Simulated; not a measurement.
SiC3:
```yaml
crystal:
  lattice:
    - [2.78338, 0.00000, 0.00000]
    - [0.00000, 2.78338, 0.00000]
    - [0.00000, 0.00000, 4.09706]
  atoms:
    - { symbol: C, position: [0.00000, 0.00000, 0.00000] }
    - { symbol: C, position: [0.00000, 0.50000, 0.78938] }
    - { symbol: Si, position: [0.50000, 0.50000, 0.50000] }
    - { symbol: C, position: [0.50000, 0.00000, 0.21062] }
```

Tensor components refer to the Cartesian frame of this cell.

### Question
Give the proper piezoelectric stress tensor with relaxed ions from PBEsol in a plane-wave PAW code.

### Answer
In C/m², rows x, y, z, Voigt columns; mesh uncertainty up to 0.01.
```
 0.00   0.00   0.00   0.00   0.22   0.00
 0.00   0.00   0.00  -0.22   0.00   0.00
-0.21   0.21   0.00   0.00   0.00   0.00
```

The elastic tensor of the same run (GPa):

|  | 1 | 2 | 3 | 4 | 5 | 6 |
|---|---|---|---|---|---|---|
| 1 | 655 | 26.2 | 144 | 0.0 | 0.0 | 0.0 |
| 2 | 26.2 | 655 | 144 | 0.0 | 0.0 | 0.0 |
| 3 | 144 | 144 | 683 | 0.0 | 0.0 | 0.0 |
| 4 | 0.0 | 0.0 | 0.0 | 308 | 0.0 | 0.0 |
| 5 | 0.0 | 0.0 | 0.0 | 0.0 | 308 | 0.0 |
| 6 | 0.0 | 0.0 | 0.0 | 0.0 | 0.0 | 177 |

### Question
Convert to strain constants d = e·S.

### Answer
In pC/N:
```
 0.0   0.0   0.0   0.0   0.7   0.0
 0.0   0.0   0.0  -0.7   0.0   0.0
-0.3   0.3   0.0   0.0   0.0   0.0
```

Space group P-4m2. The start of the workflow was typed in or built on a structure type; neither database checked (COD, Materials Project) lists it. Its standing as an ambient phase is unchecked. Symmetry was held in the PBEsol relaxation; its stability against distortions is not shown here. Its formation energy is positive at this level, so the cell may be metastable or incomplete. Signs of piezoelectric constants follow the polarity of the cell as given.

Potentials: the earlier of the program's two PAW sets. The files were generated under PBE; for other functionals the program regenerates the frozen cores, and for LDA and PBEsol the local potential too.
